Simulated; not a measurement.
The relaxed structure here is a generated cell of GaSb: the first start was made by placing the elements on the sites of a structure type, and the end was not matched to a known phase here, so it may be hypothetical. Known forms of GaSb include space group No. 216.

A relaxed structure of GaSb. All values below come from PBEsol (plane waves to 420 eV, PAW, scalar-relativistic).

```cif
data_Ga2Sb2
_chemical_formula_sum 'Ga2 Sb2'
_space_group_name_H-M_alt 'P 1'
_space_group_IT_number 1
_cell_length_a 5.43059
_cell_length_b 5.43059
_cell_length_c 3.10310
_cell_angle_alpha 90.000
_cell_angle_beta 90.000
_cell_angle_gamma 90.000
loop_
_space_group_symop_operation_xyz
  'x, y, z'
loop_
_atom_site_label
_atom_site_type_symbol
_atom_site_fract_x
_atom_site_fract_y
_atom_site_fract_z
_atom_site_occupancy
Ga1 Ga 0.50000 0.50000 0.50000 1
Ga2 Ga 0.00000 0.00000 0.50000 1
Sb1 Sb 0.50000 0.00000 0.22413 1
Sb2 Sb 0.00000 0.50000 0.77587 1
```

Problem. Determine the symmetry and give the standard cell with its independent sites.

Solution. Space group P4/nmm, origin choice 1 (No. 129); a = 5.431 Å, b = 5.431 Å, c = 3.103 Å, α = 90.00°, β = 90.00°, γ = 90.00°

```csv
atom,site,symmetry,x,y,z
Ga,2b,-4m2,0.5000,0.5000,0.5000
Sb,2c,4mm,0.5000,0.0000,0.2241
```

Problem. Give the shortest distances between elements (the closest pairs, up to four, under 3.6 Å).

Solution. Ga–Sb 2.85 Å; Ga–Ga 3.10 Å; Sb–Sb 3.10 Å.

```yaml
volume_per_atom: 22.88 Å³
density: 6.95 g/cm³
band_gap: zero (metallic)
Density of states at the Fermi level: about 0.42 states/eV/atom (0.05 eV Fermi–Dirac broadening, 9×9×15 k-mesh)
```

No spin polarisation in the result.

The run could not lose the symmetry of its start: the end is stationary, and may be a saddle point rather than a minimum.

It was reached from a disturbed copy of a P4/mmm (No. 123) cell, against which it lies -0.08 eV/atom.
